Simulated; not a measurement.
Here is the system:

O:
```yaml
crystal:
  lattice:
    - [4.38970, 0.00000, 0.00000]
    - [0.00000, 3.48055, 0.00000]
    - [-2.11899, 0.00000, 4.05717]
  atoms:
    - { symbol: O, position: [0.08505, 0.00000, 0.92769] }
    - { symbol: O, position: [0.91495, 0.00000, 0.07231] }
    - { symbol: O, position: [0.58498, 0.50000, 0.42761] }
    - { symbol: O, position: [0.41502, 0.50000, 0.57239] }
```

This is the r²SCAN-relaxed structure. The run started spin-polarised and ended antiferromagnetic, with the cell's two O2 molecules antiparallel. Tensor components refer to the Cartesian frame of this cell.

Task: All from r²SCAN (plane waves, PAW), unless another level is named. Give the band gap.

Result: 2.69 eV (indirect).

Task: And the smallest direct gap on the standard path?

Result: 2.73 eV.

Task: And the conduction-band minimum?

Result: at E (k = 0.500, 0.500, 0.500).

Task: Predict the valence-band maximum.

Result: at Γ.

Space group C2/m (α-O2). Symmetry was held in the r²SCAN relaxation, as lowered by the spin order. Spin order of the final state: antiferromagnetic, chosen from 5 collinear starts compared on coarse meshes (ties went to the first, and starts can fall back to one state), not a proven ground state. Textbook magnetic order: antiferromagnetic. The substance is a gas or liquid at ambient conditions; this is its low-temperature solid. Other orbital occupations within this spin state were not tried. No Hubbard U is applied. A crystal of weakly bound molecules computed without a dispersion correction: the cell and the soft elastic constants depend strongly on that. Point labels and valley counts follow the cell and symmetry of the run, lower than the named group.

Potentials: the later of the program's two PAW sets.
